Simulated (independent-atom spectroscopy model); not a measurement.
X-ray reflectivity of AlN / Al₂O₃

Simulated: specular X-ray reflectivity by Parratt recursion with Névot-Croce roughness and Henke factors; no beam divergence or background; θ is the grazing angle of incidence, not 2θ. Photon energy 10000 eV; layers from the top.

```tsv
layer	density (g/cm³)	thickness (nm)	roughness of its top (nm)
AlN	2.94	2.37	0.46
Al₂O₃	3.95	substrate	0.22
```

```
θ (°)  log₁₀ R
  0.1     0.00
 0.15    -0.01
  0.2    -0.01
 0.25    -0.75
  0.3    -1.42
 0.35    -1.86
  0.4    -2.23
 0.45    -2.55
  0.5    -2.85
 0.55    -3.14
  0.6    -3.41
 0.65    -3.67
  0.7    -3.91
 0.75    -4.11
  0.8    -4.25
 0.85    -4.34
  0.9    -4.39
 0.95    -4.42
    1    -4.44
 1.05    -4.45
  1.1    -4.48
 1.15    -4.51
  1.2    -4.54
 1.25    -4.59
  1.3    -4.64
 1.35    -4.70
  1.4    -4.77
 1.45    -4.84
  1.5    -4.93
 1.55    -5.02
  1.6    -5.12
 1.65    -5.23
  1.7    -5.34
 1.75    -5.47
  1.8    -5.61
 1.85    -5.76
  1.9    -5.93
 1.95    -6.13
    2    -6.34
 2.05    -6.59
  2.1    -6.90
 2.15    -7.27
  2.2    -7.72
 2.25    -7.98
  2.3    -7.74
 2.35    -7.47
  2.4    -7.27
 2.45    -7.14
  2.5    -7.05
 2.55    -7.00
  2.6    -6.97
 2.65    -6.95
  2.7    -6.96
 2.75    -6.97
  2.8    -7.00
 2.85    -7.04
  2.9    -7.08
 2.95    -7.14
    3    -7.20
 3.05    -7.26
```

The reflectivity stays below one half from 0.25° on. Away from its ends the grid shows 1 minimum deeper than 0.02 in log₁₀ R, and log₁₀ R is -7.3 at 3.05°.
